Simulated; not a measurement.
AgI (zinc blende, space group No. 216) at seven volumes, the unnamed program at the r²SCAN level (PAW), scaled uniformly. One row is withheld.

```
V (Å³/atom)  P (GPa)  gap on the k-mesh (eV)
-----------  -------  ----------------------
32.355          3.52                    1.82
33.421             ?                       ?
34.488          0.96                    1.82
35.555          0.00                    1.82
36.621         -0.79                    1.82
37.688         -1.45                    1.83
38.755         -2.00                    1.83
```

Fit the shown pressures and predict the withheld one.

P = (3/2)B₀(x^(7/2) − x^(5/2))[1 + (3/4)(B′ − 4)(x − 1)] with x = (V₀/V)^(2/3). Least squares on the six rows gives V₀ = 35.557 Å³/atom, B₀ = 29.1 GPa, B′ = 5.26. At V = 33.421, x = 1.0422 and P = 2.12 GPa. The run itself gave 2.12 GPa.

The gap hardly changes over this range of volumes: it is 1.82 eV in the withheld row too.

Space group F-43m (zinc blende). The r²SCAN relaxation kept the symmetry of its start; phonons on a q-mesh show no instability. No spin polarisation was allowed. Spin–orbit coupling is left out wherever it is not named.

Potentials: the later of the program's two PAW sets.
